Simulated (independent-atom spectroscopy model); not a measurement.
## Ion backscattering of ScP₄Rh₆

Material: ScP₄Rh₆, density 8.348 g/cm³ (from a DFT-relaxed cell). Simulated ion backscattering from a thin film (Rutherford cross sections with L'Ecuyer screening, mean atomic weights, no energy loss or resonances); ideal resolution, and atoms about as light as the ion give no peak.

Conditions: 2.3 MeV ⁴He ions, scattering angle 165°.

```tsv
energy (keV)	assignment	relative intensity	kinematic factor	cross section (b/sr)
1380	P	7.2	0.5999	0.220
1619	Sc	3.6	0.7040	0.439
1974	Rh	100.0	0.8581	2.03
```

Task: How do the shares of the listed intensity compare with the atomic fractions?

Result: Rh: 90.2 % of the intensity, 54.5 % of the atoms; P: 6.5 % of the intensity, 36.4 % of the atoms; Sc: 3.2 % of the intensity, 9.1 % of the atoms. The Rutherford cross section grows roughly as Z².
